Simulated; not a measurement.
Here is the system:

MgTl:
Space group Pm-3m (No. 221); a = b = c = 3.695 Å, α = β = γ = 90.00°

```
atom  site  symmetry       x       y       z
----  ----  --------  ------  ------  ------
Mg      1a      m-3m  0.0000  0.0000  0.0000
Tl      1b      m-3m  0.5000  0.5000  0.5000
```

This is the PBE-relaxed structure.

Problem. All from PBE in a plane-wave PAW code, unless another level is named. Predict the formation energy from the elements (no fitted shifts).

Solution. -0.038 eV/atom.

Problem. Predict the density of states at the Fermi level.

Solution. 0.38 states/eV per atom (mean over ±0.08 eV).

The workflow started from an entry of the Crystallography Open Database (COD). Its standing as an ambient phase is unchecked. The PBE relaxation kept the symmetry of its start; whether a distortion lowers the energy is not shown. The references are the lowest solids computed at this level, not always the standard phases. Spin–orbit coupling is left out wherever it is not named.

Potentials: the later of the program's two PAW sets.
